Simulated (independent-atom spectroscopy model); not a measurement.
X-ray reflectivity of InSb / SiC

Calculated: specular X-ray reflectivity by Parratt recursion with Névot-Croce roughness and Henke factors; no beam divergence or background; θ is the grazing angle of incidence, not 2θ. Photon energy 8047.8 eV; layers from the top.

```
layer  density (g/cm³)  thickness (nm)  roughness of its top (nm)
 InSb             4.96            2.41                        0.8
  SiC             3.21       substrate                       0.23
```

```
θ (°)  log₁₀ R
  0.1    -0.03
 0.15    -0.04
  0.2    -0.06
 0.25    -0.12
  0.3    -0.98
 0.35    -1.40
  0.4    -1.70
 0.45    -1.93
  0.5    -2.13
 0.55    -2.30
  0.6    -2.45
 0.65    -2.60
  0.7    -2.73
 0.75    -2.86
  0.8    -2.99
 0.85    -3.11
  0.9    -3.24
 0.95    -3.36
    1    -3.49
 1.05    -3.62
  1.1    -3.75
 1.15    -3.89
  1.2    -4.02
 1.25    -4.17
  1.3    -4.32
 1.35    -4.48
  1.4    -4.64
 1.45    -4.81
  1.5    -5.00
 1.55    -5.19
  1.6    -5.39
 1.65    -5.61
  1.7    -5.83
 1.75    -6.05
  1.8    -6.23
 1.85    -6.34
  1.9    -6.37
 1.95    -6.35
    2    -6.32
 2.05    -6.28
  2.1    -6.25
 2.15    -6.24
  2.2    -6.23
 2.25    -6.24
  2.3    -6.25
 2.35    -6.27
  2.4    -6.30
 2.45    -6.33
  2.5    -6.37
 2.55    -6.41
  2.6    -6.45
 2.65    -6.50
  2.7    -6.55
 2.75    -6.60
  2.8    -6.64
 2.85    -6.69
  2.9    -6.74
 2.95    -6.79
    3    -6.84
 3.05    -6.88
```

The reflectivity stays below one half from 0.3° on. Away from its ends the grid shows 1 minimum deeper than 0.02 in log₁₀ R, and log₁₀ R is -6.9 at 3.05°.
